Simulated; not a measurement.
CsSnBr3:
```
CELL_PARAMETERS angstrom
      5.88692     0.00000     0.00000
      0.00000     5.88692     0.00000
      0.00000     0.00000     5.88692
ATOMIC_POSITIONS crystal
  Cs 0.00000 0.00000 0.00000
  Sn 0.50000 0.50000 0.50000
  Br 0.50000 0.00000 0.50000
  Br 0.00000 0.50000 0.50000
  Br 0.50000 0.50000 0.00000
```

Relaxed with PBE.

Task: Give charges and volumes of the independent atoms from Bader basins, plane-wave PAW PBE.

Result: 

```csv
atom,Bader charge (e),Bader volume (Å³)
Cs1,+0.88,45.5
Sn2,+1.12,23.4
Br3,-0.67,43.8
```

Summed over all five atoms, the volumes fall slightly short of the cell's 204.0 Å³: a small part of the cell is assigned to no atom. Space group Pm-3m (cubic perovskite). The PBE relaxation kept the symmetry of its start; of distortions, only those at the zone centre were tested. Spin–orbit coupling is left out wherever it is not named.

Potentials: the later of the program's two PAW sets.
